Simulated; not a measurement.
**Formation energy of Ac2Se (antiCdI2 structure)**

Computed with an electronic-structure code (plane waves, PAW, 600 eV cutoff): PBEsol, scalar-relativistic, no spin polarisation, 8×8×4 k-mesh, Gaussian smearing of 0.05 eV; PAW files: the program's generated set soft_2.

This is a trial structure made by placing the elements on a prototype's sites, so it needn't be the stable form.

It takes space group P-3m1 (No. 164, trigonal). The conventional cell has a = 4.207 Å, b = 4.207 Å, c = 7.331 Å, α = 90.00°, β = 90.00°, γ = 120.00°. Ac (site symmetry 3m) is surrounded by 3 Se at 3.12 Å. Se (site symmetry -3m) has 6 Ac at 3.12 Å as nearest neighbours. (Neighbours are counted to 15 % beyond the shortest distance.)

The elements were computed in their standard states with the same datasets, cutoff and functional (metals past bismuth relaxed, though not below 94.5 % of their measured volumes, the rest of the way estimated from pressure and bulk modulus). Absolute energies hang on the potentials; compare differences alone.

Energy of the relaxed cell (3 atoms, smearing extrapolated to zero): -37144.211 eV. Elements, in eV/atom: Ac -15858.377, Se -5424.208.

Question: What is the formation energy?

Answer: [-37144.211 − (2 × -15858.377 + 1 × -5424.208)] / 3 = -1.08 eV/atom, or -104 kJ per mole of atoms.

The value is for 0 K, without zero-point energy. Uncorrected semilocal values for oxides, chalcogenides and halides often miss by tenths of an eV an atom. A negative value shows stability against the elements alone, not against other compounds or structures.

A formal count (Ac³⁺, Se²⁻) leaves 4 electrons a formula unit beyond the anions' closed shells. They go into the bands above the anion p states, which fits the metal found.

For elements this heavy, spin–orbit coupling would shift levels and gaps; it isn't included here.

Wall time of the runs with 3 atoms in the input, where recorded: PBEsol fixed-volume relaxation (4 runs), 14 to 17 s each; PBEsol single point, 25 s. They ran on 4 threads of Arm Neoverse V1. Launch command: `dft run input.yaml --threads 4 --pin off --max-ram 4096MiB --backend cpu --events-out ev --progress --plain --runs-dir out`. Each time covers all that its run computed. The hosts were shared, and the program was a development build.
